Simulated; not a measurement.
# Why doesn't this FeSe2 calculation finish?

FeSe2 is taken as an experimental structure (space group Pnnm), 6 atoms in the cell. Source: COD entry 9012125; the sample's temperature and pressure aren't taken into account, and it need not be the stable phase.

All numbers below come from DFT, PBE, PAW, plane waves, scalar-relativistic.

```yaml
crystal:
  lattice:
    - [4.804, 0.0, 0.0]
    - [0.0, 5.784, 0.0]
    - [0.0, 0.0, 3.586]
  atoms:
    - { symbol: Fe, position: [0.0, 0.0, 0.0], spin: 4.0 }
    - { symbol: Fe, position: [0.5, 0.5, 0.5], spin: 4.0 }
    - { symbol: Se, position: [0.2134, 0.369, 0.0] }
    - { symbol: Se, position: [0.7866, 0.631, 0.0] }
    - { symbol: Se, position: [0.7134, 0.131, 0.5] }
    - { symbol: Se, position: [0.2866, 0.869, 0.5] }
magnetization:
  spin_polarized: true
hamiltonian:
  xc: pbe
  pseudopotentials: { kind: paw }
basis:
  ecutwfc: 420
kpoints:
  mp_grid: { grid: [5, 4, 6] }
scf:
  occupations: { method: fermi_dirac, width: 0.02 }
  lower_state_search: "off"
  algorithm: density_mixing
  max_iter: 70
  mixing: { algorithm: anderson, ndim: 1, beta: 0.2, preconditioner: none }
output:
  forces: true
  stress: true
```

The starting density is a sum of atomic densities.

Gaps of semilocal functionals run low against measured ones. Only one magnetic start was run, with no search, so the state need not be the lowest.

The run was started with:
```sh
dft run input.yaml --threads 2 --pin off --max-ram 5120MiB --backend cpu --events-out ev --progress --plain --runs-dir out
```

Wall time and machine: 96 s on 2 threads of Arm Neoverse V2, with other jobs on the host, peak memory 0.55 GiB.

| iteration | Harris–Foulkes energy + 30846 (eV) | largest residual (eV) | M (μB) | absolute moment (μB) |
| --- | --- | --- | --- | --- |
| 1 | 0.1513 | 9.01e+01 | 1.26 | 2.65 |
| 2 | -0.5005 | 7.93e+01 | 6.72 | 6.91 |
| 3 | 2.6385 | 7.04e+01 | 1.48 | 3.05 |
| 4 | 1.0822 | 6.87e+01 | 6.83 | 7.05 |
| 5 | 3.2834 | 6.48e+01 | 1.59 | 3.21 |
| 6 | 1.5944 | 6.50e+01 | 6.86 | 7.12 |
| 7 | 3.4954 | 6.30e+01 | 1.63 | 3.29 |
| 14 | 2.0269 | 6.15e+01 | 6.86 | 7.18 |
| 20 | 2.1863 | 6.02e+01 | 6.85 | 7.20 |
| 26 | 2.3019 | 5.94e+01 | 6.84 | 7.21 |
| 32 | 1.9233 | 6.36e+01 | 5.86 | 6.22 |
| 39 | -5.6860 | 1.32e+02 | 0.67 | 1.04 |
| 45 | -8.3229 | 1.51e+02 | 0.21 | 0.52 |
| 51 | -8.9873 | 1.55e+02 | 0.07 | 0.29 |
| 54 | -9.9913 | 1.56e+02 | 0.79 | 0.90 |
| 57 | -9.1644 | 1.56e+02 | 0.04 | 0.18 |
| 64 | -10.0412 | 1.56e+02 | 0.71 | 0.77 |
| 66 | -10.0371 | 1.56e+02 | 0.69 | 0.75 |
| 67 | -9.2069 | 1.56e+02 | 0.02 | 0.12 |
| 68 | -10.0339 | 1.56e+02 | 0.68 | 0.73 |
| 69 | -9.2382 | 1.56e+02 | 0.02 | 0.12 |
| 70 | -10.0728 | 1.56e+02 | 0.67 | 0.72 |

The run ends with: did not converge after 70 iterations: dr2 = 1.56e2 (threshold 1.00e-7), under the density mixer `anderson` [...]

Problem. What is the cause, and what cures it?

Solution. The run falls into a cycle of 2 steps and the residual stays around 2e+02 eV: the moment flips between about 0.02 and 0.68 μB, as each step overshoots and the next one undoes it. The setting at fault is “linear mixing, β 0.2, no preconditioner”: with the default settings (MSR1 mixing, preconditioner Kerker) the same cell converges in 20 iterations, non-magnetic, a gap of 0.32 eV on the k-mesh. Simple mixing is stable only while β stays under 2 divided by the largest eigenvalue of the (preconditioned) dielectric matrix; here it overshoots. Changes that cure it: a switch to direct minimisation allowed after 20 iterations, with a limit of 70 (57 iterations). Makes the iteration stable but too slow for the limit: Kerker preconditioner added (not converged after 70 iterations). 
